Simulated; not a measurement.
Data:

YSi₂Ru₂:
```
YSi2Ru2
1.0
   -2.08929     2.08929     4.79601
    2.08929    -2.08929     4.79601
    2.08929     2.08929    -4.79601
Y Ru Si
1 2 2
Direct
  0.00000   0.00000   0.00000
  0.75000   0.25000   0.50000
  0.25000   0.75000   0.50000
  0.36820   0.36820   0.00000
  0.63180   0.63180   0.00000
```

This is the PBE-relaxed structure.

Q: All from PBE (plane waves, PAW), unless another level is named. Estimate the electronic character.

A: metallic (no gap).

Q: What about the formation energy from the elements (no fitted shifts)?

A: -0.90 eV/atom.

Q: What about the density of states at the Fermi level?

A: 0.47 states/eV per atom (mean over ±0.08 eV).

Space group I4/mmm. The workflow started from an entry of the Crystallography Open Database (COD). Whether it is the stable phase at ambient conditions was not checked. The cell was relaxed with PBE under the symmetry of its start; whether a distortion lowers the energy is not shown. The run is not spin-polarised. The references are the lowest solids computed at this level, not always the standard phases. Scalar-relativistic: spin–orbit coupling is off unless named, which matters more the heavier the elements.

Potentials: the later of the program's two PAW sets.
